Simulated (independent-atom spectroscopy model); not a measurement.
Calculated: angle-resolved photoelectron peak ratio of a uniform film on a substrate, with effective attenuation lengths from TPP-2M inelastic mean free paths (nominal band gaps) corrected for elastic scattering by the single-scattering albedo, Dirac-Hartree-Slater cross sections, magic-angle geometry in the dipole approximation. Angles are from the surface normal. Film SrTiO₃ (4.55 g/cm³) on Si (2.33 g/cm³), photon energy 9251.7 eV, peaks Ti 1s (film) and Si 1s (substrate).

Attenuation lengths: 6.11 nm for the film peak in the film, 9.88 nm for the substrate peak in the film and 12.1 nm in the substrate.

**Question.** The model is R = R∞·[1 − exp(−d/(L_f cos θ))]/exp(−d/(L_s cos θ)), with L_f and L_s the lengths of the film and substrate peaks in the film, and R∞ = 0.8144 the ratio of the two bulk signals. How thick is the film?

| emission angle (°) | film/substrate ratio |
| --- | --- |
| 0 | 0.459 |
| 10 | 0.467 |
| 20 | 0.491 |
| 30 | 0.537 |
| 40 | 0.615 |
| 45 | 0.673 |
| 50 | 0.751 |
| 55 | 0.857 |

**Answer.** d = 3.2 nm. At normal emission 1 − exp(−d/L_f) = 0.408 and exp(−d/L_s) = 0.723, which gives R ≈ 0.459.
